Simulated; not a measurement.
AlCrB:
```
CELL_PARAMETERS angstrom
      1.48338    -6.91551     0.00000
      1.48338     6.91551     0.00000
      0.00000     0.00000     2.94596
ATOMIC_POSITIONS crystal
  Al 0.69102 0.30898 0.25000
  Al 0.30898 0.69102 0.75000
  B  0.46745 0.53255 0.75000
  B  0.53255 0.46745 0.25000
  Cr 0.08370 0.91630 0.75000
  Cr 0.91630 0.08370 0.25000
```

Relaxed with PBEsol. Special points in fractions of this cell's reciprocal vectors: Γ (0.000, 0.000, 0.000); Y (-0.500, 0.500, 0.000); C0 (-0.262, 0.738, 0.000); Σ0 (0.262, 0.262, 0.000); Z (0.000, 0.000, 0.500); A0 (0.262, 0.262, 0.500); E0 (-0.262, 0.738, 0.500); T (-0.500, 0.500, 0.500); S (0.000, 0.500, 0.000); R (0.000, 0.500, 0.500).

**Question.** List the band energies nearest the Fermi level at these points for PBEsol in a plane-wave PAW code.

**Answer.** In eV from the Fermi level; about four levels below and three above (degenerate sets whole), none deeper than 8.9 eV; points with the same levels are listed once.

```
k                     below                above
--  -----------------------  -------------------
Γ   -2.89 -2.78 -0.21 -0.09       0.26 0.35 0.36
Y   -2.82 -2.12 -0.09 -0.06       0.19 0.26 0.54
C0  -1.95 -1.40 -1.10 -0.91       0.54 0.60 0.79
Z   -2.68 -2.68 -0.18 -0.18  0.77 0.77 0.87 0.87
A0  -2.11 -2.11 -1.61 -1.61  1.02 1.02 1.30 1.30
T   -2.91 -2.91 -0.21 -0.21  0.21 0.21 1.21 1.21
S   -1.96 -1.41 -1.10 -0.91       0.54 0.67 0.71
R   -2.09 -2.09 -1.62 -1.62  0.99 0.99 1.32 1.32
```

Space group Cmcm. The start of the workflow was typed in or built on a structure type; neither database checked (COD, Materials Project) lists it. Whether it is the stable phase at ambient conditions was not checked. The PBEsol relaxation kept the symmetry of its start; whether a distortion lowers the energy is not shown. The workflow began spin-polarised and lost its moments.

Potentials: the earlier of the program's two PAW sets. The files were generated under PBE; for other functionals the program regenerates the frozen cores, and for LDA and PBEsol the local potential too.
